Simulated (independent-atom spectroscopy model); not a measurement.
Calculated thin-foil intensities (RBEB ionisation, xraylib yields and rates) for an ideal detector. Only a fixed set of main lines is modelled (Kα, Kβ; from Sc Lℓ, Lη, Lα, Lβ1-4,6,15, Lγ1-3; from Gd Mα and Mβ, which are rough), and Siegbahn partners within 80 eV are merged at their weighted mean. Lines under 0.5 % are left out. Conditions: 300 keV beam, spectrum up to 10 keV.

Q: Every element of the compound shows at least one peak. Which elements are present, and in what ratio?

| energy (keV) | relative intensity |
| --- | --- |
| 0.183 | 7.3 |
| 0.500 | 1.0 |
| 0.572 | 6.5 |
| 0.581 | 2.0 |
| 1.254 | 19.0 |
| 1.979 | 100.0 |
| 2.052 | 38.8 |
| 5.412 | 13.3 |
| 5.947 | 1.7 |
| 8.041 | 3.2 |
| 9.167 | 66.5 |
| 9.650 | 0.68 |

In this model the signal per atom, relative to the largest, is 0.183 for the peak at 0.183, 0.667 for the peak at 5.412, 0.474 for the peak at 1.254, 1.00 for the peak at 1.979.

A: Mg₂CrB₂Ir₅. Assignments: 0.183 B Kα1,2, 0.500 Cr Lℓ, 0.572 Cr Lα1,2, 0.581 Cr Lβ1, 1.254 Mg Kα1,2, 1.979 Ir Mα1,2, 2.052 Ir Mβ, 5.412 Cr Kα1,2, 5.947 Cr Kβ1,3, 8.041 Ir Lℓ, 9.167 Ir Lα1,2, 9.650 Ir Lη. Intensity over signal per atom gives B 7.3/0.183 ≈ 40, Cr 13.3/0.667 ≈ 20, Mg 19.0/0.474 ≈ 40, Ir 100.0/1.00 ≈ 100, in the ratio 2 : 1 : 2 : 5.
